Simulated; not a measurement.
InS:
```cif
data_In4S4
_chemical_formula_sum 'In4 S4'
_space_group_name_H-M_alt 'Pnnm'
_space_group_IT_number 58
_space_group_name_Hall '-P 2 2n'
_cell_length_a 4.88301
_cell_length_b 10.56862
_cell_length_c 3.95933
_cell_angle_alpha 90.000
_cell_angle_beta 90.000
_cell_angle_gamma 90.000
loop_
_atom_site_label
_atom_site_type_symbol
_atom_site_symmetry_multiplicity
_atom_site_Wyckoff_symbol
_atom_site_fract_x
_atom_site_fract_y
_atom_site_fract_z
_atom_site_occupancy
In1 In 4 g 0.12212 0.12006 0.00000 1
S1 S 4 g 0.06159 0.65741 0.00000 1
```

Relaxed at zero pressure with HSE06 in a plane-wave PAW code.

Problem. The volume is lowered by 3 % and shape and atoms relax at that volume. What pressure results, and how do the axes share the change?

Solution. 0.4 GPa; a -3.0 %, b 0.2 %, c -0.2 %; the energy rises by 1 meV/atom.

Problem. Give the new structure.

Solution. 
Space group Pnnm (No. 58); a = 4.735 Å, b = 10.591 Å, c = 3.953 Å, α = 90.00°, β = 90.00°, γ = 90.00°

```csv
atom,site,symmetry,x,y,z
In,4g,..m,0.1252,0.1195,0.0000
S,4g,..m,0.0461,0.6558,0.0000
```

The phase is kept; no other phase was compared at this pressure.

The first step of the workflow began from a Materials Project structure, measured or hypothetical; the Crystallography Open Database files this formula in space group No. 58, but the cells were not matched. Whether it is the stable phase at ambient conditions was not checked. The cell was relaxed with HSE06 under the symmetry of its start; its stability against distortions is not shown here.

Potentials: the later of the program's two PAW sets.
